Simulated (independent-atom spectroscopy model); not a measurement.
Calculated for a thin film: kinematic factor at the mean atomic weight, Rutherford cross section in the laboratory frame with L'Ecuyer screening, area = atoms × cross section. Energy loss, isotope splitting and nuclear resonances are left out, resolution is ideal, and atoms about as light as the ion give no peak. Conditions: 1.5 MeV ⁴He ions, scattering angle 165°.

Q: Which composition gives this spectrum?

```csv
energy (keV),relative intensity
853,8.6
1296,100.0
1359,95.2
```

In this model the signal per atom, relative to the largest, is 0.0453 for the peak at 853, 0.525 for the peak at 1296, 1.00 for the peak at 1359.

A. Tb₂Si₄Ag
B. Tb₂Si₃Ag₃
C. Tb₂Si₃Ag₂
D. TbSi₂Ag₂

A: D. Assignments: 853 Si, 1296 Ag, 1359 Tb. Intensity over signal per atom gives Si 8.6/0.0453 ≈ 190, Ag 100.0/0.525 ≈ 190, Tb 95.2/1.00 ≈ 95, in the ratio 2 : 2 : 1.
